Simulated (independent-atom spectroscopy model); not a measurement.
# Microprobe k-ratios of Ba₃W₂O₉

Material: Ba₃W₂O₉, density 7.281 g/cm³ (from a DFT-relaxed cell). Simulated microprobe data: single-scattering Monte Carlo (8000 tracks, Dirac elastic cross sections, Joy-Luo stopping), k-ratios against notional pure-element standards, absorption on the way out, no fluorescence or Coster-Kronig feeding. H to Be give no line. Absorption of lines under 1 keV comes from tables that are poor there, so their k-ratios are uncertain by tens of per cent; lines near an edge of the matrix are ill-defined too.

Input settings:

```yaml
task: "epma"
elements: ["Ba", "W", "O"]
counts: [3, 2, 9]
density: 7.281   # g/cm^3
beam_energy: 10.0   # keV
take_off_angle: 40   # deg
```

Beam 10 keV at normal incidence, take-off angle 40°.

```
 line  mass share (%)  k-ratio  k / mass fraction  escaping fraction  mean depth (nm)
Ba Lα            44.6    0.404               0.91               0.95               93
 W Mα            39.8    0.315               0.79               0.77              130
 O Kα            15.6    0.133               0.85               0.49              140
```

Run: 0.50 s of CPU time on 1 thread of Intel(R) Xeon(R) Processor @ 2.60GHz (shared host), peak memory 0.87 GiB. The time includes the standards where they had not yet been cached.
